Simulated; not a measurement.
Ti2CN:
```xyz
4
Lattice="1.5117 0.8728 4.9488 -1.5117 0.8728 4.9488 0.0000 -1.7455 4.9488" Properties=species:S:1:pos:R:3 pbc="T T T"
Ti     0.0000     0.0000    11.1236
Ti     0.0000     0.0000     3.7228
C      0.0000     0.0000     0.0000
N      0.0000     0.0000     7.4232
```

Relaxed with r²SCAN. Special points in fractions of this cell's reciprocal vectors: Γ (0.000, 0.000, 0.000); T (0.500, 0.500, 0.500); H2 (0.813, 0.187, 0.500); H0 (0.500, -0.187, 0.187); L (0.500, 0.000, 0.000); S0 (0.344, -0.344, 0.000); S2 (0.656, 0.000, 0.344); F (0.500, 0.000, 0.500).

Q: List the band energies nearest the Fermi level at these points for the unnamed program at the r²SCAN level (PAW).

A: In eV from the Fermi level; about four levels below and three above (degenerate sets whole), none deeper than 8.9 eV; points with the same levels are listed once.

```csv
k,below,above
Γ,-0.46 -0.46 -0.13 -0.11 -0.11,0.94 0.94 2.22 2.22
T,-4.14 -4.14 -2.73 -2.73,0.90 0.90 1.08 1.08
H2,-5.19 -4.34 -4.18 -3.48,0.97 1.27 2.22
L,-5.12 -4.43 -3.98 -2.89,0.05 0.70 2.48
S0,-5.15 -4.43 -4.18 -3.51,0.99 1.68 1.86
F,-4.36 -2.53 -1.99 -1.82,1.99 2.21 2.22
```

Space group R-3m. The first step of the workflow began from a Materials Project structure, measured or hypothetical; the Crystallography Open Database copy checked does not list it. Whether it is the stable phase at ambient conditions was not checked. Symmetry was held in the r²SCAN relaxation; whether a distortion lowers the energy is not shown. The run is not spin-polarised. With an odd number of electrons in the cell and no spin polarisation, the count alone makes it a metal.

Potentials: the later of the program's two PAW sets.
